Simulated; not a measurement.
**CoPdO2 (delafossite type, space group R-3m), scan of one atom of the cell**

CoPdO$_{2}$ (delafossite type, space group R-3m)

```
CoPdO2
1.0
    1.43103     0.82621     5.94664
   -1.43103     0.82621     5.94664
    0.00000    -1.65241     5.94664
Pd Co O
1 1 2
Direct
  0.00000   0.00000   0.00000
  0.50000   0.50000   0.50000
  0.11282   0.11282   0.11282
  0.88718   0.88718   0.88718
```

In each cell atom 4 (O, nearest neighbour Co at 1.911 Å; its periodic images, 2.9 Å or more away, move with it) moves by s·(1.000, 0.000, 0.000) (along Cartesian x), the rest being held.

The numbers are results of PBE (plane waves to 420 eV, PAW, scalar-relativistic), not measurements. k mesh 13×13×13 (Γ-centred), Fermi-Dirac smearing 0.05 eV. The energy includes the smearing's −TS. Compression counts positive. With partly filled bands, energies and forces of such displacements shift with the k mesh and the smearing. F∥ is the force on the atom along that direction. F⊥ is the part of the force across the line. On this mesh the relaxed cell isn't quite at rest: it carries a pressure of 0.1 GPa (compression positive) at the zero of the scan. CoPdO2 is run without spin polarisation and with no Hubbard U. CoPdO2 was placed on the delafossite prototype; in this space group it isn't among the measured cells at hand, so whether it has been observed is unchecked. CoPdO2 was relaxed with its symmetry unable to fall. The PAW data are the program's earlier set. ΔE is measured from the undisplaced structure.

| s (Å) | ΔE (meV/cell) | |F⊥| (eV/Å) | F∥ (eV/Å) | P (GPa) |
|---|---|---|---|---|
| -0.190 | 267 | 0.780 | 2.805 | 2.6 |
| -0.152 | 171 | 0.491 | 2.249 | 1.7 |
| -0.114 | 96 | 0.271 | 1.688 | 1.0 |
| -0.076 | 43 | 0.115 | 1.126 | 0.5 |
| -0.038 | 11 | 0.023 | 0.563 | 0.2 |
| 0.000 | 0 | 0.010 | 0.000 | 0.1 |
| 0.038 | 11 | 0.023 | -0.563 | 0.2 |
| 0.076 | 43 | 0.115 | -1.126 | 0.5 |
| 0.114 | 96 | 0.271 | -1.688 | 1.0 |
| 0.152 | 171 | 0.491 | -2.249 | 1.7 |
| 0.190 | 267 | 0.780 | -2.805 | 2.6 |

Read from the data:

```
Item                                                                                                                                              Value
--------------------------------------------------------  ---------------------------------------------------------------------------------------------
Energy at s = 0.190 Å                                                                                                                      267 meV/cell
Force along the line at s = -0.190 Å                                                                                                          2.81 eV/Å
Symmetry of the curve                                                                                                     even: the same for both signs
Shape of the curve                                                                       a single well with its minimum at or next to zero displacement
Force constant k = d²E/ds² at s = 0 (finite differences)                                                                                     14.8 eV/Å²
Harmonic estimate at the end of the scan                  ½ks² = 267 meV/cell against the computed 267 meV/cell, so the well is close to harmonic there
```

The 11 points together took around 50 core-minutes (rough).

(A displaced cell: forces are minus the slopes of the energy, force constants its curvatures, and phonons follow from these.)
